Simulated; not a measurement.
Two-plane Ag layer (two close-packed triangular planes 2.47 Å apart, P-3m1 in the vacuum cell, 2 atoms) under equal strain ε along x and y, atoms relaxed, DFT-PBE with PAW potentials. Strained cells keep their two atoms and symmetry, so the spacing of the planes relaxes but rippling over longer distances is not allowed; words on stability below refer to the unstrained layer.

```json
[
 {"ε (%)": "-4", "tension xx (N/m)": "-5.95"},
 {"ε (%)": "-2", "tension xx (N/m)": "?"},
 {"ε (%)": "0", "tension xx (N/m)": "0.00"},
 {"ε (%)": "2", "tension xx (N/m)": "1.92"},
 {"ε (%)": "4", "tension xx (N/m)": "3.36"}
]
```

Question: Fit the shown tensions and predict the withheld one.

Answer: A parabola gives σ = -0.04 + 116.1ε + (-790)ε² N/m, whose slope estimates C11 + C12. At ε = -0.02 that is -2.68 N/m. The run itself gave -2.62 N/m.

The layer was typed in or built on a layer type; whether it exists free-standing was not checked. The cell was relaxed with PBE under the symmetry of its start; its stability against distortions is not shown here. No spin polarisation was allowed.

Potentials: the later of the program's two PAW sets.
